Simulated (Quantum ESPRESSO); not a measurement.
# MgS (changed cell): field gradients at the nuclei

```yaml
crystal:
  lattice:
    - [4.03462, 0.00000, 0.00000]
    - [-2.01731, 3.49408, 0.00000]
    - [0.00000, 0.00000, 6.43229]
  atoms:
    - { symbol: Mg, position: [0.66667, 0.33333, 0.50197] }
    - { symbol: Mg, position: [0.33333, 0.66667, 0.00197] }
    - { symbol: S, position: [0.33333, 0.66667, 0.37924] }
    - { symbol: S, position: [0.66667, 0.33333, 0.87924] }
```
The cell was made here from a computed Materials Project entry: Mg1 and its equivalents moved by 0.04 Å along (0.00, 0.00, 1.00), space group kept. The parent is MgS in P6₃mc; whether this form has been observed was not checked. Stability against distortions was not tested.

Convention: |Vzz| is the largest principal value, η_Q = (Vxx − Vyy)/Vzz, |C_Q| = |eQVzz/h|. Cores are frozen. Against all-electron runs on small test molecules, this scheme's |Vzz| missed by −3 % on S.

Quadrupole moments taken as inputs (sizes, barn, from the tables of PySCF and pymatgen): ²⁵Mg 0.199, ³³S 0.0678.

Question: What do the calculations give at each independent site (field gradients by PBE PAW (JTH datasets; density from pw.x of a modified build of Quantum ESPRESSO, gradients reconstructed from it by a script), 20 Ha, k-mesh 6×6×4 through Γ)?

Answer: 
```csv
site,site symmetry,Vzz (a.u.),η_Q,∣C_Q∣ (MHz)
"Mg (atoms 1, 2)",3m,under 0.02,–,under 0.94 (²⁵Mg)
"S (atoms 3, 4)",3m,-0.028,0.00,0.44 (³³S)
```
